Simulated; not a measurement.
Consider the following.

GaNi:
```
CELL_PARAMETERS angstrom
      2.87339     0.00000     0.00000
      0.00000     2.87339     0.00000
      0.00000     0.00000     2.87231
ATOMIC_POSITIONS crystal
  Ga 0.50000 0.50000 0.50000
  Ni 0.00000 0.00000 0.00000
```

This is the PBEsol-relaxed structure.

Q: All from plane-wave PAW PBEsol, unless another level is named. Give the formation energy from the elements (no fitted shifts).

A: -0.41 eV/atom.

Q: And the density of states at the Fermi level?

A: 0.43 states/eV per atom (mean over ±0.08 eV).

Q: What about the gap with spin–orbit coupling?

A: none (metallic).

Space group Pm-3m (CsCl type). A made-up cell: these elements were put on the sites of a structure type; the Crystallography Open Database files this formula in space group No. 221, but the cells were not matched. Its standing as an ambient phase is unchecked. Symmetry was held in the PBEsol relaxation; of distortions, only those at the zone centre were tested. The workflow began spin-polarised and lost its moments. The references are the lowest solids computed at this level, not always the standard phases. Spin–orbit coupling is left out wherever it is not named.

Potentials: the earlier of the program's two PAW sets. The files were generated under PBE; for other functionals the program regenerates the frozen cores, and for LDA and PBEsol the local potential too.
